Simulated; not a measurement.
# Property card for Ga2PN

Ga2PN:
Space group P3m1 (No. 156); a = b = 3.515 Å, c = 5.834 Å, α = β = 90.00°, γ = 120.00°

```
atom  site  symmetry       x       y       z
----  ----  --------  ------  ------  ------
Ga      1a       3m.  0.0000  0.0000  0.4677
Ga      1c       3m.  0.6667  0.3333  0.0379
P       1a       3m.  0.0000  0.0000  0.8709
N       1c       3m.  0.6667  0.3333  0.3734
```

Space group P3m1 (No. 156); conventional cell a = b = 3.5148 Å, c = 5.8341 Å, α = β = 90.00°, γ = 120.00°.

Method: r²SCAN (plane waves, PAW). The cell and atoms are relaxed at this level. Other levels are named where they apply.

Cell and energy:

```yaml
volume_per_atom: 15.60 Å³
density: 4.91 g/cm³
Formation energy from the elements (no fitted shifts): -0.28 eV/atom
```

Electronic structure:

```yaml
electronic_character: metallic (no gap)
Density of states at the Fermi level: 0.06 states/eV per atom (mean over ±0.08 eV)
```

Mechanics:

```yaml
Bulk modulus (Birch–Murnaghan fit): 115 GPa
Pressure derivative B′: 4.4
```

Charges:

```yaml
bader_charges: Ga +1.09 to +1.43, P -0.99, N -1.53 e
```

The start of the workflow was typed in or built on a structure type; neither database checked (COD, Materials Project) lists it. Its standing as an ambient phase is unchecked. The cell was relaxed with r²SCAN under the symmetry of its start; whether a distortion lowers the energy is not shown. The references are the lowest solids computed at this level, not always the standard phases (solids in place of the gases). Scalar-relativistic: spin–orbit coupling is off unless named, which matters more the heavier the elements.

Potentials: the earlier of the program's two PAW sets. The files were generated under PBE; for other functionals the program regenerates the frozen cores, and for LDA and PBEsol the local potential too.
